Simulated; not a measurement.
Raman lines of transverse zone-centre modes from LDA (plane waves, PAW):

ω (cm⁻¹): 41 (w), 42 (w), 51 (w), 62 (vw), 68 (w), 99 (s), 139 (m), 149 (vs), 168 (s), 184 (s), 214 (vw), 223 (vs)

Which of these materials gives this?
A) LaAlO3, cubic perovskite
B) TlF, Pbcm (Tl on 4d, F on 4d)
C) TiPbO3, P4mm (Ti on 1b, Pb on 1a, O on 2c, O on 1b)
D) ZnSe, rock salt

B, TlF, Pbcm (Tl on 4d, F on 4d)

The workflow started from a Materials Project entry (that database holds measured and hypothetical structures alike); the Crystallography Open Database files this formula in space group No. 57, but the cells were not matched. Whether it is the stable phase at ambient conditions was not checked. The LDA relaxation kept the symmetry of its start; whether a distortion lowers the energy is not shown. A crystal of weakly bound chains computed without a dispersion correction: the cell and the soft elastic constants depend strongly on that. Scalar-relativistic: spin–orbit coupling is off unless named, which matters more the heavier the elements.

Potentials: the earlier of the program's two PAW sets. The files were generated under PBE; for other functionals the program regenerates the frozen cores, and for LDA and PBEsol the local potential too.
